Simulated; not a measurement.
In PBE (plane waves, PAW), Si5Te8 in the trigonal phase (P-3m1; Pearson symbol hP13) relaxes to a = 7.815 Å, c = 6.788 Å. Si on 1a has 6 nearest neighbours from 2.78 Å (octahedral); Si on 3e has 6 nearest neighbours from 2.73 Å (octahedral); Te on 2d has 3 nearest neighbours from 2.73 Å (trigonal pyramidal). Against the elements it lies at 0.100 eV/atom, with no fitted shifts.

Electronic character: metallic (no gap).

An equation-of-state fit gives a bulk modulus of 30.7 GPa.

The start of the workflow was typed in or built on a structure type; neither database checked (COD, Materials Project) lists it. Its standing as an ambient phase is unchecked. Symmetry was held in the PBE relaxation; its stability against distortions is not shown here. The references are the lowest solids computed at this level, not always the standard phases. Spin–orbit coupling is left out wherever it is not named.

Potentials: the earlier of the program's two PAW sets.
